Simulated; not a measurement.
MoS$_{2}$ (CdI2 type, P-3m1), plane-wave PAW PBE, all energies at zero smearing, with the estimated change up to a 700 eV cutoff added, with one set of potentials and settings (totals compare only within such a set). Cell of 3 atoms (1 Mo, 2 S): -6761.985 eV.

```
element             reference phase  E (eV/atom)
-------  --------------------------  -----------
Mo       Im-3m, 1 atoms in the cell   -4956.0212
S        Fddd, 32 atoms in the cell    -902.0599
```

Formation energy per atom, worked out: (-6761.985 − 1×(-4956.0212) − 2×(-902.0599))/3 = -0.615 eV/atom (-59 kJ per mol of atoms), at 0 K, without zero-point energy or fitted corrections.

A made-up cell: these elements were put on the sites of a structure type; the Crystallography Open Database copy checked does not list it. It is not the phase usual at ambient conditions (space group No. 160, 194). The PBE relaxation kept the symmetry of its start; whether a distortion lowers the energy is not shown. No spin polarisation was allowed. A crystal of weakly bound layers computed without a dispersion correction: the cell and the soft elastic constants depend strongly on that. The references are the lowest solids computed at this level, not always the standard phases.

Potentials: the later of the program's two PAW sets.
